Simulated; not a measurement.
C:
```yaml
crystal:
  lattice:
    - [0.00000, 1.50532, 1.50532]
    - [1.50532, 0.00000, 1.50532]
    - [1.50532, 1.50532, 0.00000]
  atoms:
    - { symbol: C, position: [0.00000, 0.00000, 0.00000] }
```

Relaxed with LDA. Special points in fractions of this cell's reciprocal vectors: Γ (0.000, 0.000, 0.000); X (0.500, 0.000, 0.500); U (0.625, 0.250, 0.625); K (0.375, 0.375, 0.750); L (0.500, 0.500, 0.500); W (0.500, 0.250, 0.750).

Task: List the band energies between 8.9 eV below the Fermi level and the Fermi level at Γ, X, U and W for DFT-LDA with PAW potentials.

Result: In eV from the Fermi level; only levels below it are given, none deeper than 8.9 eV; – means that no level lies in this range; … stands for higher levels left out.

```json
[
 {"k": "Γ", "below": "–", "above": "…"},
 {"k": "X", "below": "-7.39 -5.28", "above": "…"},
 {"k": "U", "below": "-5.63 -5.22", "above": "…"},
 {"k": "W", "below": "-3.95 -3.95", "above": "…"}
]
```

Space group Fm-3m (fcc (Cu type)). The start of the workflow was typed in or built on a structure type; neither database checked (COD, Materials Project) lists it. It is not the phase usual at ambient conditions (space group No. 194, 227). The cell was relaxed with LDA under the symmetry of its start. At this level the phase is mechanically unstable. The volume moved by -40 % from the start of the relaxation.

Potentials: the earlier of the program's two PAW sets. The files were generated under PBE; for other functionals the program regenerates the frozen cores, and for LDA and PBEsol the local potential too.
